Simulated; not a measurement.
InP (zinc blende, F-43m) at seven volumes, r²SCAN in a plane-wave PAW code, scaled uniformly. One row is withheld.

```tsv
V (Å³/atom)	P (GPa)	gap on the k-mesh (eV)
23.441	7.98	1.57
24.213	4.87	1.39
24.986	?	?
25.759	0.01	1.03
26.532	-1.88	0.86
27.305	-3.48	0.69
28.077	-4.83	0.53
```

**Question.** Fit the shown pressures and predict the withheld one.

**Answer.** P = (3/2)B₀(x^(7/2) − x^(5/2))[1 + (3/4)(B′ − 4)(x − 1)] with x = (V₀/V)^(2/3). Least squares on the six rows gives V₀ = 25.762 Å³/atom, B₀ = 68.2 GPa, B′ = 4.53. At V = 24.986, x = 1.0206 and P = 2.24 GPa. The run itself gave 2.24 GPa.

**Question.** Do the same for the gap.

**Answer.** A parabola in y = ln(V/V₀) gives E_g = 1.03 + (-5.8)y + (-1)y² eV; at y = -0.0306 that is 1.21 eV. The run gave 1.21 eV.

Symmetry was held in the r²SCAN relaxation; of distortions, only those at the zone centre were tested. Scalar-relativistic: spin–orbit coupling is off unless named, which matters more the heavier the elements.

Potentials: the later of the program's two PAW sets.
